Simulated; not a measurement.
Q: Each is relaxed and computed with plane-wave PAW r²SCAN. Which is the only one with a gap?
(A) GaSb, nearly rock salt
(B) Ga2AsP, R3m (Ga on 3a, Ga on 3a, P on 3a, As on 3a)
(C) GaAs, rock salt
(D) GaP, P4_2/mmc (Ga on 2c, P on 2e)

A: B, Ga2AsP, R3m (Ga on 3a, Ga on 3a, P on 3a, As on 3a). Ga2AsP: gap 1.46 eV (direct); GaP: metal; GaAs: metal; GaSb: metal. Constructed cells (a structure type filled with these elements, in neither database checked): GaP, P4_2/mmc (Ga on 2c, P on 2e); GaAs, rock salt; GaSb, nearly rock salt. Not the usual ambient phase: GaP, P4_2/mmc (Ga on 2c, P on 2e); GaAs, rock salt; GaSb, nearly rock salt. Standing as an ambient phase not checked: Ga2AsP, R3m (Ga on 3a, Ga on 3a, P on 3a, As on 3a). Perhaps ordered models of mixed-site phases: Ga2AsP, R3m (Ga on 3a, Ga on 3a, P on 3a, As on 3a). All cells were relaxed under the symmetry of their starts (and spin orders); stability against distortions was not tested throughout. Spin–orbit coupling is left out wherever it is not named.

Potentials: the later of the program's two PAW sets.
